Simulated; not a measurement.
Si:
```xyz
6
Lattice="5.5865 0.0000 0.0000 0.0000 5.5865 0.0000 0.0000 0.0000 30.0000" Properties=species:S:1:pos:R:3 pbc="T T F"
Si     0.0000     0.0000    15.0000
Si     2.7932     2.7932    15.0000
Si     0.7889     3.5821    15.9660
Si     4.7976     2.0044    15.9660
Si     3.5821     4.7976    14.0340
Si     2.0044     0.7889    14.0340
```
Free-standing layer in the xy plane with vacuum along z and no interaction between images.

Relaxed with PBE.

Problem. All from plane-wave PAW PBE, unless another level is named. Give the highest zone-centre frequency.

Solution. 512 cm⁻¹.

Problem. And the dynamical stability at Γ?

Solution. unstable, down to 91i cm⁻¹.

Space group P-42_1m (buckled pentagonal (penta-graphene)-type). The layer was typed in or built on a layer type; whether it exists free-standing was not checked. Symmetry was held in the PBE relaxation. As this level gives no gap, phonon frequencies hold no LO–TO term and depend on the k-mesh and smearing (Fermi–Dirac, 0.1 eV here).

Potentials: the later of the program's two PAW sets.
